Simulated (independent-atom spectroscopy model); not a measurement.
**X-ray reflectivity of Pt / V / SnO₂ / Nb₂O₅ / MgO**

Simulated: specular X-ray reflectivity by Parratt recursion with Névot-Croce roughness and Henke factors; no beam divergence or background; θ is the grazing angle of incidence, not 2θ. Photon energy 8047.8 eV; layers from the top.

| layer | density (g/cm³) | thickness (nm) | roughness of its top (nm) |
| --- | --- | --- | --- |
| Pt | 18.78 | 35.8 | 0.92 |
| V | 5.34 | 2.7 | 0.42 |
| SnO₂ | 6.28 | 6.1 | 0.7 |
| Nb₂O₅ | 4.07 | 6.24 | 0.66 |
| MgO | 3.58 | substrate | 0.96 |

(θ (°), log₁₀ R): (0.070, -0.01), (0.090, -0.02), (0.110, -0.02), (0.130, -0.02), (0.150, -0.03), (0.170, -0.03), (0.190, -0.04), (0.210, -0.04), (0.230, -0.04), (0.250, -0.05), (0.270, -0.05), (0.290, -0.06), (0.310, -0.07), (0.330, -0.07), (0.350, -0.08), (0.370, -0.09), (0.390, -0.10), (0.410, -0.11), (0.430, -0.12), (0.450, -0.14), (0.470, -0.16), (0.490, -0.19), (0.510, -0.23), (0.530, -0.31), (0.550, -0.45), (0.570, -0.62), (0.590, -0.83), (0.610, -0.96), (0.630, -1.03), (0.650, -1.30), (0.670, -1.40), (0.690, -1.32), (0.710, -1.49), (0.730, -1.83), (0.750, -1.80), (0.770, -1.66), (0.790, -1.77), (0.810, -2.13), (0.830, -2.33), (0.850, -2.09), (0.870, -1.99), (0.890, -2.16), (0.910, -2.65), (0.930, -2.82), (0.950, -2.38), (0.970, -2.26), (0.990, -2.45), (1.010, -3.09), (1.030, -3.36), (1.050, -2.69), (1.070, -2.52), (1.090, -2.69), (1.110, -3.29), (1.130, -4.16), (1.150, -3.10), (1.170, -2.84), (1.190, -2.91), (1.210, -3.32), (1.230, -4.62), (1.250, -3.80)

The reflectivity stays below one half from 0.53° on. Away from its ends the grid shows 7 minima deeper than 0.02 in log₁₀ R, and log₁₀ R is -3.8 at 1.25°.
